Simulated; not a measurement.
## Two states of Cs$_{2}$KCrF$_{6}$

```xyz
10
Lattice="0.0000 4.5526 4.5526 4.5526 0.0000 4.5526 4.5526 4.5526 0.0000" Properties=species:S:1:pos:R:3 pbc="T T T"
F     2.0942    4.5526    4.5526
F     4.5526    2.0942    4.5526
F     7.0110    4.5526    4.5526
F     4.5526    7.0110    4.5526
F     4.5526    4.5526    2.0942
F     4.5526    4.5526    7.0110
K     4.5526    4.5526    4.5526
Cr    0.0000    0.0000    0.0000
Cs    2.2763    2.2763    2.2763
Cs    6.8289    6.8289    6.8289
```

Single point with PBEsol. Cutoff 420 eV, PAW datasets, 5×5×5 Γ-centred k mesh, fermi-dirac filling (width 0.1 eV).

State A: no moments (no spin polarisation). State B: Cr8 up (collinear spin).

Task: Which state is lower, and how do they differ?

Result: State B is lower by 209.5 meV an atom at zero smearing; in free energy at this smearing B lies -188.8 meV an atom from A.

```csv
state,free energy (meV/atom),largest moment in a small sphere (μB),net moment (μB/cell),gap on mesh (eV),pressure (GPa),largest force (eV/Å)
A,188.8,0.00,0.00,metal,-6.2,2.21
B,0.0,2.56,3.00,1.79,-5.9,2.13
```

Origin: a known structure type with other elements, at an estimated volume, so it need not be a known compound. Caveats: atoms or cell far from equilibrium; odd electron count without spin polarisation, so a magnetic state may lie lower; the Fermi level lies in a narrow band between gaps, which spin or distortion may split.

Of two timed runs behind this (inputs of 10 atoms), the shorter needed 20 s of wall time and the longer 26 s, on 2 threads (processor not recorded). The program was a development build.
